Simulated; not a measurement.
A run. Input:

Input:
```yaml
crystal:
  lattice:
    - [3.6464185717, 0.0, 0.0]
    - [-1.8232092859, 3.157891116, 0.0]
    - [0.0, 0.0, 38.0]
  periodic: [true, true, false]
  atoms:
    - { symbol: O, position: [0.3333333333, 0.6666666667, 0.4214040315] }
    - { symbol: In, position: [0.6666666667, 0.3333333333, 0.4356426368] }
    - { symbol: S, position: [0.6666666667, 0.3333333333, 0.4994807177] }
    - { symbol: In, position: [0.0, 0.0, 0.542802039] }
    - { symbol: S, position: [0.3333333333, 0.6666666667, 0.5785959685] }
kpoints:
  mp_grid: { grid: [24, 24, 1] }
hamiltonian:
  xc: r2scan
  dispersion: d4
  pseudopotentials: { kind: paw }
scf:
  occupations: { method: gaussian, width: 0.05 }
relax:
  f_tol: 0.002
  max_steps: 80
  cell: { stress_2d_tol: 0.01 }
output:
  eigenvalues: true
```

Output (shortened):

```
Relaxation: its limit of steps is 80 (relax.max_steps)
Pseudopotentials: kind: paw
Pseudopotential: O, paw, valence charge 6
Pseudopotential: In, paw, valence charge 13
Pseudopotential: S, paw, valence charge 6
Functional definition: r2SCAN
Crystal: 5 atoms, lattice volume = 437.570 Å³
Basis set: ecut = 500 eV, 11227 PW (Γ), exchange–correlation on 108×108×1152 points (64 copies of the dense FFT grid, shifted against one another)
Bands: 27, of which v1, the nominal top of the filled ones, is band 22 counted from 1 (21 counted from 0)
Symmetry: 6 space group operations
Space group: P3m1 (ITA 156), of the structure as read, at distance tolerance 7.6e-5 Å
k-points: 61 of 576 (time reversal used)
PAW frozen core: O, regenerated for the run's functional
PAW frozen core: In, regenerated for the run's functional
PAW frozen core: S, regenerated for the run's functional
Initial wavefunctions: pseudopotential atomic-orbital guess
Eigensolver: davidson
Functional: x = r2scan, c = r2scan; τ floored in thin density (d = 2e-4 eV/Å³)
all-band conjugate gradients solve this SCF's bands
SCF 1 converged in 8 iterations: F = -13605.995875 eV  dr2 = 4.23e-8
relax step   1: F+E_penalty+E_count = -13605.99587533 eV  Δ(F+E_penalty+E_count) = +0.000e0 eV  max|allowed force component| = 1.198e-2 eV/Å  Δτ_max = 0.0000 Å  P = +0.013 N/m  Ω = 437.570 Å³  fix = [c, alpha, beta]  reactions: c +0.000 N/m  (8 SCF iters, dr2 …
density extrapolation: transplant  |δρ|_rms = 2.182e-2 e/Å³  SAD shift = 6.720e-4 e/Å³
Crystal: 5 atoms, lattice volume = 437.694 Å³
Initial density: handed on by an earlier stage of this run
Initial wavefunctions: those handed on with the density
SCF 2 converged in 6 iterations: F = -13605.995880 eV  dr2 = 3.46e-9
relax step   2: F+E_penalty+E_count = -13605.99588025 eV  Δ(F+E_penalty+E_count) = -4.921e-6 eV  max|allowed force component| = 3.766e-3 eV/Å  Δτ_max = 0.0011 Å  P = -0.001 N/m  Ω = 437.694 Å³  energy of the carried Pulay correction = -5.908e-6 eV  fix = [c, …
density extrapolation: transplant  |δρ|_rms = 2.182e-2 e/Å³  SAD shift = 4.077e-4 e/Å³
Crystal: 5 atoms, lattice volume = 437.673 Å³
SCF 3 converged in 7 iterations: F = -13605.995883 eV  dr2 = 1.18e-10
relax step   3: F+E_penalty+E_count = -13605.99588255 eV  Δ(F+E_penalty+E_count) = -2.299e-6 eV  max|allowed force component| = 1.186e-3 eV/Å  Δτ_max = 0.0009 Å  P = -0.008 N/m  Ω = 437.673 Å³  energy of the carried Pulay correction = -4.877e-6 eV  fix = [c, …
Crystal: 5 atoms, lattice volume = 437.673 Å³
Initial wavefunctions: pseudopotential atomic-orbital guess (no wavefunctions were taken with the density)
Mixer restart at iter 8: flushing history
SCF 4 converged in 10 iterations: F = -13605.995888 eV  dr2 = 5.18e-14
relax step   4: F+E_penalty+E_count = -13605.99588791 eV  Δ(F+E_penalty+E_count) = -5.362e-6 eV  max|allowed force component| = 1.185e-3 eV/Å  Δτ_max = 0.0000 Å  P = -0.008 N/m  Ω = 437.673 Å³  fix = [c, alpha, beta]  reactions: c  0.000 N/m  stress off …
SCF converged after 10 iterations
an eigenvalue changed by more than its tolerance at an iteration that met the thresholds in force, so the SCF went on 2 times, its first undamped step at …
Free energy (F): -13605.995888 eV
Harris-Foulkes:  -13605.995888 eV  (|F-HF|=2.36e-11)
Internal energy: -13605.994036 eV  (E = F + TS)
E sigma→0 (E₀):  -13605.994962 eV
Entropy (-TS):   -0.001851 eV (-0.370 meV/atom)
Fermi energy:    -5.736950 eV
--- Per-component energies (eV) ---
  E_band       = -693.396177
  E_kinetic    = 875.406652
  E_local      = -107846.327456  (includes V_loc(G=0)·N_el)
  E_nonlocal   = 844.918825
  E_hartree    = 53294.768639
  E_xc         = -655.485191
  E_vxc        = -503.543126  (∫ρ·V_xc dr)
  E_paw        = -9755.096173  (= ΣΔE_a)
  E_vpaw       = -683.530289  (= ΣTr[D̂ρ^β])
  E_aug_tail   = 0.001017  (compensation charges beyond the density's cutoff)
  E_vtau       = 30.140925  (kinetic-family band-sum trace: ∫τ·v_τ [+ j·A + Jᵃ·Aᵃ] dr)
  E_ewald      = 49634.552426
  E_disp       = -0.412392  (pairwise vdW)
  E_core_change = 1.679617  (= ΣΔE_core)
  E_smearing   = -0.001851  (= −TS)
  E_closure    = 0.000000  (closes the sum)
  Σ components = -13605.995888   (vs F -13605.995888, Δ=0.00e0)
--- Forces (eV/Å), atoms counted from 1 ---
  atom   1  O      0.00000000     0.00000000    -0.00008498
  atom   2  In     0.00000000     0.00000000     0.00095848
  atom   3  S      0.00000000     0.00000000     0.00118230
  atom   4  In     0.00000000     0.00000000    -0.00103940
  atom   5  S      0.00000000     0.00000000    -0.00102753
  max |Σ_I F_I| component: 1.11e-5 eV/Å
--- 2D stress c σ (N/m, compression-positive) ---
       -0.008141       0.000000       0.000000
        0.000000      -0.008141       0.000000
        0.000000       0.000000       0.000000
  P = ½ c Tr σ = -0.0081 N/m
  The stress holds the Pulay correction. Without it, at fixed plane waves: P = -0.0370 N/m
  The stress includes an estimate of the error left by incomplete SCF convergence (largest component 0.0000 N/m …
--- Band table (eV; the first three rows and the last of 61) ---
  k-point 0: bands = ["-25.7375", "-21.2214", "-21.2214", "-21.1782", "-20.9607", "-20.9607", "-20.0300", "-20.0300", "-19.9763", "-19.8265", "-19.8265", "-19.3656", "-18.2247", "-11.8514", "-9.2456", "-9.2336", "-9.2336", "-7.8801", "-6.2520", "-6.2520", …
  k-point 1: bands = ["-25.7352", "-21.2406", "-21.2178", "-21.1513", "-20.9619", "-20.9609", "-20.0469", "-20.0275", "-19.9668", "-19.8309", "-19.8265", "-19.3517", "-18.1966", "-11.8432", "-9.3214", "-9.2499", "-9.2448", "-7.8334", "-6.3679", "-6.2848", …
  k-point 2: bands = ["-25.7285", "-21.2653", "-21.2072", "-21.1043", "-20.9646", "-20.9612", "-20.0882", "-20.0204", "-19.9478", "-19.8416", "-19.8262", "-19.3093", "-18.1164", "-11.8215", "-9.5347", "-9.2973", "-9.2503", "-7.7395", "-6.6310", "-6.3774", …
  k-point 60: bands = ["-25.6091", "-21.2795", "-21.0771", "-21.0149", "-20.9680", "-20.4414", "-20.3433", "-20.2556", "-19.8439", "-19.8410", "-19.7785", "-17.6254", "-16.7628", "-12.3900", "-11.3577", "-11.0010", "-9.6849", "-9.3154", "-8.7246", "-8.7244", …
  ° read free of the cell's end (the report's vacuum.weakly_bound_levels)
  band table: 27 of 27 bands, residual norms ≤ 1.0e-3 eV
--- Relaxed structure (3 steps of the walk, 3 accepted, 1 SCFs on fresh bases) ---
  F+E_penalty+E_count = -13605.99588791 eV   max|allowed force component| = 1.185e-3 eV/Å   (the final SCF, on the basis selected at the relaxed cell)
to start a new deck from the relaxed geometry:
  cell:  # Å, volume = 437.6726 Å³
    - [3.6468470752410735, 2.8870889428281253e-11, 1.2501206198315007e-84]
    - [-1.8234235376455399, 3.1582622108613148, 2.1618075578627647e-85]
    - [1.3027737386326104e-83, 1.0122945764476311e-83, 38.0]
  atoms:
    - { symbol: O, position: [0.33333333333333337, 0.6666666666666666, 0.4214198033415962] }
    - { symbol: In, position: [0.6666666666666666, 0.3333333333333333, 0.4356198153137347] }
    - { symbol: S, position: [0.6666666666666666, 0.3333333333333333, 0.49949317623053313] }
    - { symbol: In, position: [0.0, 0.0, 0.5427884225428433] }
    - { symbol: S, position: [0.33333333333333337, 0.6666666666666666, 0.5786041760712926] }
```

Cost: about 9 core-minutes (a rough figure) on shared cores.

The layer was typed in or built on a layer type; whether it exists free-standing was not checked. The r²SCAN+D4 relaxation kept the symmetry of its start; its stability against distortions is not shown here. Spin–orbit coupling is left out wherever it is not named.

Potentials: the later of the program's two PAW sets.

The program is a plane-wave DFT code.
